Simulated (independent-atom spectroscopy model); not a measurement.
## X-ray reflectivity of CaF₂ / Si

Calculated: specular X-ray reflectivity by Parratt recursion with Névot-Croce roughness and Henke factors; no beam divergence or background; θ is the grazing angle of incidence, not 2θ. Photon energy 8047.8 eV; layers from the top.

| layer | density (g/cm³) | thickness (nm) | roughness of its top (nm) |
| --- | --- | --- | --- |
| CaF₂ | 3.13 | 25.6 | 0.84 |
| Si | 2.33 | substrate | 0.93 |

| θ (°) | log₁₀ R |
| --- | --- |
| 0.09 | -0.01 |
| 0.13 | -0.02 |
| 0.17 | -0.03 |
| 0.21 | -0.05 |
| 0.25 | -0.19 |
| 0.29 | -0.95 |
| 0.33 | -1.37 |
| 0.37 | -1.47 |
| 0.41 | -2.03 |
| 0.45 | -2.25 |
| 0.49 | -2.17 |
| 0.53 | -2.43 |
| 0.57 | -2.90 |
| 0.61 | -2.88 |
| 0.65 | -2.83 |
| 0.69 | -3.08 |
| 0.73 | -3.49 |
| 0.77 | -3.45 |
| 0.81 | -3.39 |
| 0.85 | -3.61 |
| 0.89 | -3.99 |
| 0.93 | -4.00 |
| 0.97 | -3.91 |
| 1.01 | -4.08 |
| 1.05 | -4.44 |
| 1.09 | -4.52 |
| 1.13 | -4.42 |
| 1.17 | -4.54 |
| 1.21 | -4.87 |
| 1.25 | -5.04 |
| 1.29 | -4.94 |
| 1.33 | -5.00 |
| 1.37 | -5.29 |
| 1.41 | -5.53 |
| 1.45 | -5.46 |
| 1.49 | -5.48 |
| 1.53 | -5.72 |
| 1.57 | -6.01 |
| 1.61 | -6.00 |
| 1.65 | -5.99 |
| 1.69 | -6.17 |
| 1.73 | -6.47 |
| 1.77 | -6.55 |
| 1.81 | -6.52 |
| 1.85 | -6.66 |
| 1.89 | -6.94 |
| 1.93 | -7.10 |
| 1.97 | -7.09 |
| 2.01 | -7.17 |
| 2.05 | -7.43 |
| 2.09 | -7.65 |
| 2.13 | -7.67 |
| 2.17 | -7.73 |
| 2.21 | -7.94 |
| 2.25 | -8.19 |
| 2.29 | -8.28 |
| 2.33 | -8.32 |
| 2.37 | -8.49 |
| 2.41 | -8.75 |
| 2.45 | -8.89 |

The reflectivity stays below one half from 0.29° on. Away from its ends the grid shows 8 minima deeper than 0.02 in log₁₀ R, and log₁₀ R is -8.9 at 2.45°.
